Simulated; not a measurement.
The relaxed structure here is a generated cell of BAs: the first start was made by a random draw of sites in a space group, and the end was not matched to a known phase here, so it may be hypothetical. Known forms of BAs include space group No. 216.

One stationary structure of BAs. Space group I4/mmm (No. 139). The numbers are results of PBEsol (plane waves to 420 eV, PAW, scalar-relativistic), not measurements.

```xyz
8
Lattice="-3.0215 3.0215 2.7109 3.0215 -3.0215 2.7109 3.0215 3.0215 -2.7109" Properties=species:S:1:pos:R:3 pbc="T T T"
As     1.5107     1.5107     1.3555
As     1.5107     1.5107    -1.3555
As    -1.5107     1.5107     1.3555
As     1.5107    -1.5107     1.3555
B      0.0000     3.0215     0.0000
B      3.0215     0.0000     0.0000
B      0.0000     0.0000     0.8482
B      0.0000     0.0000     4.5737
```

For BAs, the volume per atom comes out as 12.37 Å³ and the density is 5.75 g/cm³. The band gap is no gap (metallic). The density of states at the Fermi level is about 0.36 states/eV/atom (0.05 eV Fermi–Dirac broadening, 12×12×12 k-mesh). The shortest distances is B–B 1.70 Å; As–B 2.20 Å; As–As 2.71 Å and the k-mesh is 12×12×12.

Band energies at high-symmetry points (eV from the Fermi level; labels of this space group; no spin-orbit coupling), from −5 eV up to 3.0 eV:

| point | energies |
|---|---|
| Γ | -3.88 -2.15 -2.15 0.55 1.91 |
| X | -3.24 -3.11 -2.89 -2.02 -0.94 -0.87 -0.11 0.04 1.50 2.98 |
| M | -4.26 -4.26 -3.90 -2.75 -2.60 -1.12 -1.12 1.25 1.25 1.64 1.64 1.77 1.92 2.06 |
| Z | -4.44 -4.44 -3.59 -3.27 -2.07 -0.94 -0.94 0.98 0.98 1.81 1.85 1.85 1.86 1.96 |
| Z0 | -4.44 -4.44 -3.59 -3.27 -2.07 -0.94 -0.94 0.98 0.98 1.81 1.85 1.85 1.86 1.96 |
| P | -4.24 -4.09 -3.37 -2.62 -2.62 -1.64 0.44 2.02 2.02 2.97 |
| N | -3.98 -3.52 -3.11 -2.62 -2.59 -1.52 -1.13 -0.80 -0.17 0.31 1.24 1.59 2.32 2.99 |

No spin polarisation in the result.

The run could not lose the symmetry of its start, so the end can be a saddle point.
